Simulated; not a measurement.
A run. Input:

Input:
```yaml
crystal:
  lattice:
    - [-4.0474815744, 4.0474815744, 4.0474815744]
    - [4.0474815744, -4.0474815744, 4.0474815744]
    - [4.0474815744, 4.0474815744, -4.0474815744]
  atoms:
    - { symbol: Sb, position: [0.0, 0.25, 0.5] }
    - { symbol: Sb, position: [0.25, 0.5, 0.0] }
    - { symbol: Sb, position: [0.5, 0.0, 0.25] }
    - { symbol: Sb, position: [0.25, 0.25, 0.25] }
kpoints:
  mp_grid: { grid: [7, 7, 7] }
  band_path:
    path:
      - [[0.0, 0.0, 0.0], [0.5, -0.5, 0.5], [0.0, 0.0, 0.5], [0.0, 0.0, 0.0], [0.25, 0.25, 0.25], [0.5, -0.5, 0.5]]  # Γ-H-N-Γ-P-H
      - [[0.25, 0.25, 0.25], [0.0, 0.0, 0.5]]  # P-N
    npoints: 18
basis: { xc_grid: 2 }
hamiltonian:
  xc: pbe
  pseudopotentials: { paw: { folder: ./paw }, kind: paw }
scf:
  n_extra_bands: 8
  convergence: { dr2_threshold: 0.0000000001 }
  occupations: { method: gaussian, width: 0.05 }
checkpoint: { write: metal.run }
output:
  forces: true
  stress: true
  eigenvalues: true
  cutoff_correction: 700 eV
  dos:
    e_range: [-15.0, 12.0]
    de: 0.05
    nscf_kmesh: { grid: [11, 11, 11] }
    projected: { site_lists: { cell: [Sb] } }
```

Output (shortened):

```
Pseudopotential: Sb, paw, valence charge 15
Functional definition: PBE
Crystal: 4 atoms, lattice volume = 265.225 Å³
Basis set: ecut = 420 eV, 5233 PW (Γ), exchange–correlation on 96×96×96 points (8 copies of the dense FFT grid, shifted against one another)
Bands: 38, of which v1, the nominal top of the filled ones, is band 30 counted from 1 (29 counted from 0)
Symmetry: 24 space group operations
Space group: I4132 (ITA 214), of the structure as read, at distance tolerance 6.4e-5 Å
k-points: 20 of 343 (time reversal used)
SCF iter   1: F=—  HF=-25935.550150 eV  |F-HF|=—  |Δ(HF+E_count)|=         —  Δρ=8.71e-3  dr2=1.91e-1  ethr=3.10e-3  ⟨swp⟩=7.2  Hψ=3313  notcnv=0  defer=6
preconditioner: auto → LDOS
SCF iter   2: F=—  HF=-25935.533660 eV  |F-HF|=—  |Δ(HF+E_count)|=   1.65e-2  Δρ=1.49e-3  dr2=4.51e-3  ethr=3.18e-4  ⟨swp⟩=2.0  Hψ=1021  notcnv=0  defer=53
SCF iter   3: F=—  HF=-25935.538840 eV  |F-HF|=—  |Δ(HF+E_count)|=   5.18e-3  Δρ=4.04e-4  dr2=2.98e-4  ethr=7.52e-6  ⟨swp⟩=2.0  Hψ=1413  notcnv=0  defer=53
SCF iter   4: F=—  HF=-25935.538849 eV  |F-HF|=—  |Δ(HF+E_count)|=   9.13e-6  Δρ=1.67e-4  dr2=8.37e-5  ethr=4.96e-7  ⟨swp⟩=2.0  Hψ=1308  notcnv=0  defer=53
SCF iter   5: F=—  HF=-25935.538810 eV  |F-HF|=—  |Δ(HF+E_count)|=   3.82e-5  Δρ=6.56e-5  dr2=1.20e-5  ethr=1.40e-7  ⟨swp⟩=2.0  Hψ=1306  notcnv=0  defer=53
SCF iter   6: F=—  HF=-25935.538802 eV  |F-HF|=—  |Δ(HF+E_count)|=   8.48e-6  Δρ=1.24e-5  dr2=5.54e-7  ethr=2.01e-8  ⟨swp⟩=2.0  Hψ=1308  notcnv=0  defer=53
SCF iter   7: F=—  HF=-25935.538760 eV  |F-HF|=—  |Δ(HF+E_count)|=   4.17e-5  Δρ=1.69e-6  dr2=8.54e-9  ethr=9.23e-10  ⟨swp⟩=2.0  Hψ=1311  notcnv=0  defer=53
SCF iter   8: F=-25935.538760 eV  HF=-25935.538760 eV  |F-HF|=1.09e-11  |Δ(HF+E_count)|=   3.07e-9  Δρ=1.49e-7  dr2=7.27e-11  ethr=1.00e-12  ⟨swp⟩=10.8  Hψ=4349  notcnv=0
SCF 1 converged in 8 iterations: F = -25935.538760 eV  dr2 = 7.27e-11
NSCF: frozen V_eff on 110 k-points
NSCF: frozen V_eff on 56 k-points
SCF converged after 8 iterations
Free energy (F): -25935.538760 eV
Harris-Foulkes:  -25935.538760 eV  (|F-HF|=1.09e-11)
Internal energy: -25935.534516 eV  (E = F + TS)
E sigma→0 (E₀):  -25935.536638 eV
Entropy (-TS):   -0.004245 eV (-1.061 meV/atom)
Estimated correction to a cutoff of 700 eV: -0.002330 eV
Fermi energy:    1.815762 eV
--- Per-component energies (eV) ---
  E_band       = -1133.848468
  E_kinetic    = 645.611783
  E_local      = -10370.430969  (includes V_loc(G=0)·N_el)
  E_nonlocal   = 1558.338302
  E_hartree    = 4407.946708
  E_xc         = -390.841178
  E_vxc        = -356.554740  (∫ρ·V_xc dr)
  E_paw        = -18173.589582  (= ΣΔE_a)
  E_vpaw       = -1426.705846  (= ΣTr[D̂ρ^β])
  E_aug_tail   = 0.000548  (compensation charges beyond the density's cutoff)
  E_ewald      = -3612.570128
  E_smearing   = -0.004245  (= −TS)
  E_closure    = 0.000000  (closes the sum)
  Σ components = -25935.538760   (vs F -25935.538760, Δ=0.00e0)
  [band-id]    e_kinetic+e_local+e_nonlocal+2·e_hartree+e_vxc+e_vpaw+e_augmentation_tail = -1133.847506   (vs E_band -1133.848468, Δ=9.62e-4)
--- Forces (eV/Å), atoms counted from 1 ---
  atom   1  Sb     0.00000000     0.00000000     0.00000000
  atom   2  Sb     0.00000000     0.00000000     0.00000000
  atom   3  Sb     0.00000000     0.00000000     0.00000000
  atom   4  Sb     0.00000000     0.00000000     0.00000000
  max |Σ_I F_I| component: 8.33e-17 eV/Å
--- Stress (GPa, compression-positive) ---
       -0.002845       0.000000       0.000000
        0.000000      -0.002845       0.000000
        0.000000       0.000000      -0.002845
  P = ⅓ Tr σ = -0.0028 GPa (-0.028 kbar)
--- Band table (eV; the first three rows and the last of 20) ---
  k-point 0: bands = ["-27.1452", "-27.1452", "-27.0886", "-27.0886", "-27.0886", "-26.9813", "-26.9487", "-26.9487", "-26.9487", "-26.9465", "-26.9465", "-26.9465", "-26.9178", "-26.9178", "-26.9146", "-26.9146", "-26.9146", "-26.8612", "-26.8612", …
  k-point 1: bands = ["-27.1434", "-27.1432", "-27.0992", "-27.0896", "-27.0776", "-26.9897", "-26.9602", "-26.9529", "-26.9489", "-26.9465", "-26.9369", "-26.9360", "-26.9275", "-26.9205", "-26.9148", "-26.9095", "-26.9037", "-26.8641", "-26.8619", …
  k-point 2: bands = ["-27.1388", "-27.1378", "-27.1096", "-27.0923", "-27.0663", "-27.0057", "-26.9678", "-26.9541", "-26.9541", "-26.9464", "-26.9361", "-26.9301", "-26.9281", "-26.9212", "-26.9097", "-26.8999", "-26.8953", "-26.8694", "-26.8637", …
  k-point 19: bands = ["-27.1235", "-27.1214", "-27.1203", "-27.0795", "-27.0700", "-27.0576", "-26.9713", "-26.9700", "-26.9437", "-26.9421", "-26.9410", "-26.9262", "-26.9245", "-26.9205", "-26.8932", "-26.8916", "-26.8800", "-26.8766", "-26.8747", …
```

Cost: very roughly 70 core-seconds on shared cores.

Space group I4_132. The start of the workflow was typed in or built on a structure type; neither database checked (COD, Materials Project) lists it. It is not the phase usual at ambient conditions (space group No. 166). Symmetry was held in the PBE relaxation; whether a distortion lowers the energy is not shown. The volume moved by 71 % from the start of the relaxation. Spin–orbit coupling is left out wherever it is not named.

Potentials: the earlier of the program's two PAW sets.

The program is a plane-wave DFT code.
